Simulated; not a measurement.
# BiTe: one input, then a changed one

The cell is COD entry 9008604, as deposited and not checked against the literature; nothing was relaxed.

First run: DFT, PBE, all-electron LAPW, scalar-relativistic.

Command: `dft run input.yaml --threads 1 --pin off --max-ram 2048MiB --backend cpu --events-out ev --progress --plain --runs-dir out` The run took 10 s on 1 thread of Intel(R) Xeon(R) 6975P-C (Granite Rapids) (shared host), peak memory 0.41 GiB.

```yaml
crystal:
  lattice:
    - [0.0, 3.235, 3.235]
    - [3.235, 0.0, 3.235]
    - [3.235, 3.235, 0.0]
  atoms:
    - { symbol: Bi, position: [0.0, 0.0, 0.0] }
    - { symbol: Te, position: [0.5, 0.5, 0.5] }
kpoints:
  mp_grid: { grid: [10, 10, 10] }
scf:
  occupations: { method: fermi_dirac, width: 0.08 }
hamiltonian:
  xc: pbe
  pseudopotentials:
    kind: all_electron
    lapw: { basis_error: 0.0005 }
    dirac_shells: { Te: ["3p", "3d"], Bi: ["4p", "4d"] }
output:
  forces: true
  stress: true
  eigenvalues: true
```

Result: converged; pressure 0.83 GPa; 7 SCF iterations.

No spin–orbit coupling, which matters for the heavy atoms here.

The input is then changed:

```diff
@@ -8,7 +8,7 @@
     - { symbol: Te, position: [0.5, 0.5, 0.5] }
 kpoints:
-  mp_grid: { grid: [10, 10, 10] }
+  mp_grid: { grid: [5, 5, 5] }
 scf:
-  occupations: { method: fermi_dirac, width: 0.08 }
+  occupations: { method: tetrahedron_uncorrected }
 hamiltonian:
   xc: pbe
```

(1) Predict the outcome of the changed run.

Answers

(1) It converged; energy at zero smearing +215.2 meV/atom from the first run; pressure 2.27 GPa; 10 SCF iterations.
